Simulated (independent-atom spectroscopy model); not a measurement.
# Ga₂S₃: microprobe k-ratios

Material: Ga₂S₃, density 3.668 g/cm³ (from a cell in the Crystallography Open Database). Simulated microprobe data: single-scattering Monte Carlo (8000 tracks, Dirac elastic cross sections, Joy-Luo stopping), k-ratios against notional pure-element standards, absorption on the way out, no fluorescence or Coster-Kronig feeding. H to Be give no line.

Beam 15 keV at normal incidence, take-off angle 52.5°.

```
 line  mass share (%)  k-ratio  k / mass fraction  escaping fraction  mean depth (nm)
Ga Lα            59.2    0.528               0.89               0.71              500
 S Kα            40.8    0.374               0.92               0.79              460
```

Run: 0.78 s of CPU time on 1 thread of Intel(R) Xeon(R) Processor @ 2.60GHz (shared host), peak memory 0.87 GiB. The time includes the standards where they had not yet been cached.
